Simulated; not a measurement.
# TiNi4GeO8, first-principles data

TiNi4GeO8:
```
TiNi4GeO8
1.0
    0.00000     4.13577     4.13577
    4.13577     0.00000     4.13577
    4.13577     4.13577     0.00000
Ti Ni Ge O
1 4 1 8
Direct
  0.00000   0.00000   0.00000
  0.62566   0.62566   0.12303
  0.62566   0.12303   0.62566
  0.12303   0.62566   0.62566
  0.62566   0.62566   0.62566
  0.25000   0.25000   0.25000
  0.87196   0.87196   0.38413
  0.87196   0.38413   0.87196
  0.38413   0.87196   0.87196
  0.87196   0.87196   0.87196
  0.37489   0.37489   0.87534
  0.37489   0.87534   0.37489
  0.87534   0.37489   0.37489
  0.37489   0.37489   0.37489
```
The run is spin-polarised; directions of the spins, atom by atom: 0 ↓ ↓ ↓ ↓ 0 0 0 0 0 0 0 0 0.

Space group F-43m (No. 216); conventional cell a = 8.2715 Å, b = 8.2715 Å, c = 8.2715 Å, α = 90.00°, β = 90.00°, γ = 90.00°.

Method: DFT-r²SCAN with PAW potentials. Geometry: relaxed at this level of theory. Other levels are named where they apply.

Cell and energy:

```
Property                                                      Result
-----------------------------------------------------  -------------
Volume per atom                                             10.11 Å³
Density                                                   5.67 g/cm³
Formation energy from the elements (no fitted shifts)  -1.78 eV/atom
```

Electronic structure:

```
Property                                                               Result
----------------------------------------  -----------------------------------
Band gap                                                   2.07 eV (indirect)
Valence-band maximum                                                     at Γ
Conduction-band minimum                           at X (3 equivalent valleys)
Smallest direct gap on the standard path                              2.30 eV
Electron effective mass                   1.3, 1.3, 2.3 mₑ (principal values)
```

Magnetism:

```
Quantity                  Result
--------------  ----------------
Magnetic order     ferromagnetic
Net moment      0.57 μB per atom
```

Mechanics:

```
Quantity                             Result
----------------------------------  -------
Bulk modulus (Birch–Murnaghan fit)  204 GPa
Pressure derivative B′                  4.5
```

Charges:

```
Quantity                                                  Value
-------------  ------------------------------------------------
Bader charges  Ti +2.22, Ni +1.33, Ge +2.39, O -1.27 to -1.21 e
```

The workflow started from a Materials Project entry (that database holds measured and hypothetical structures alike); the Crystallography Open Database copy checked does not list it. Its standing as an ambient phase is unchecked. Symmetry was held in the r²SCAN relaxation; whether a distortion lowers the energy is not shown. The final state is ferromagnetic, chosen from 3 collinear starts compared on coarse meshes (ties went to the first, and starts can fall back to one state), not a proven ground state. Other orbital occupations within this spin state were not tried. No Hubbard U is applied. The references are the lowest solids computed at this level, not always the standard phases (solids in place of the gases). Spin–orbit coupling is left out wherever it is not named.

Potentials: the later of the program's two PAW sets.
